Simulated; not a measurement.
SrSi2Pd2 under strain

Level of theory: DFT r2SCAN, scalar-relativistic, plane waves, PAW. Run with 500 eV cutoff, 8×8×4 k-mesh, Gaussian smearing of 0.10 eV, no spin polarisation.

Reference structure (relaxed):

```yaml
crystal:
  lattice:
    - [4.30863, 0.00000, 0.00000]
    - [0.00000, 4.30863, 0.00000]
    - [0.00000, 0.00000, 9.97090]
  atoms:
    - { symbol: Sr, position: [0.00000, 0.00000, 0.00000] }
    - { symbol: Sr, position: [0.50000, 0.50000, 0.50000] }
    - { symbol: Si, position: [0.00000, 0.00000, 0.37308] }
    - { symbol: Si, position: [0.50000, 0.50000, 0.12692] }
    - { symbol: Si, position: [0.50000, 0.50000, 0.87308] }
    - { symbol: Si, position: [0.00000, 0.00000, 0.62692] }
    - { symbol: Pd, position: [0.00000, 0.50000, 0.25000] }
    - { symbol: Pd, position: [0.50000, 0.00000, 0.25000] }
    - { symbol: Pd, position: [0.50000, 0.00000, 0.75000] }
    - { symbol: Pd, position: [0.00000, 0.50000, 0.75000] }
```

Deformation: uniaxial strain along c, with the lengths of a and b and the atoms relaxed and the angles held, all within the symmetry that the strain leaves. Energies are extrapolated to zero smearing.

Q: Give the structure at -2.0 %.

A:
```yaml
crystal:
  lattice:
    - [4.33743, 0.00000, 0.00000]
    - [0.00000, 4.33743, 0.00000]
    - [0.00000, 0.00000, 9.77148]
  atoms:
    - { symbol: Sr, position: [0.00000, 0.00000, 0.00000] }
    - { symbol: Sr, position: [0.50000, 0.50000, 0.50000] }
    - { symbol: Si, position: [0.00000, 0.00000, 0.37327] }
    - { symbol: Si, position: [0.50000, 0.50000, 0.12673] }
    - { symbol: Si, position: [0.50000, 0.50000, 0.87327] }
    - { symbol: Si, position: [0.00000, 0.00000, 0.62673] }
    - { symbol: Pd, position: [0.00000, 0.50000, 0.25000] }
    - { symbol: Pd, position: [0.50000, 0.00000, 0.25000] }
    - { symbol: Pd, position: [0.50000, 0.00000, 0.75000] }
    - { symbol: Pd, position: [0.00000, 0.50000, 0.75000] }
```
Space group I4/mmm (139), 2.3 meV/atom over the relaxed crystal.

Cost: 6 runs of about 21 core-minutes in all, on Arm Neoverse V2 (shared hosts).